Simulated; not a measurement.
A starting guess for BC₅:

```
CELL_PARAMETERS angstrom
      2.56000     0.00000     0.00000
     -1.28000     2.21703     0.00000
      0.00000     0.00000     6.37344
ATOMIC_POSITIONS crystal
  B  0.00000 0.00000 0.00000
  C  0.33333 0.66667 0.11508
  C  0.33333 0.66667 0.35749
  C  0.66667 0.33333 0.42810
  C  0.66667 0.33333 0.67051
  C  0.00000 0.00000 0.74111
```

Problem. What pressure and largest force component does r²SCAN in a plane-wave PAW code find here?

Solution. -4.1 GPa and 2.92 eV/Å.

Problem. Cell and atoms are relaxed under the start's symmetry. What changes?

Solution. The volume shrinks by 1.2 % and the energy changes by -35 meV/atom; space group P3m1. Structure at the end of this first relaxation, on a coarse k-mesh:
```
CELL_PARAMETERS angstrom
      2.54370     0.00000     0.00000
     -1.27185     2.20290     0.00000
      0.00000     0.00000     6.37875
ATOMIC_POSITIONS crystal
  B  0.00000 0.00000 0.00304
  C  0.33333 0.66667 0.11178
  C  0.33333 0.66667 0.34579
  C  0.66667 0.33333 0.42931
  C  0.66667 0.33333 0.67125
  C  0.00000 0.00000 0.75113
```

The start of the workflow was typed in or built on a structure type; the Crystallography Open Database copy checked does not list it. Whether it is the stable phase at ambient conditions was not checked. The cell was relaxed with r²SCAN under the symmetry of its start; whether a distortion lowers the energy is not shown. Its formation energy is positive at this level, so the cell may be metastable or incomplete.

Potentials: the later of the program's two PAW sets.
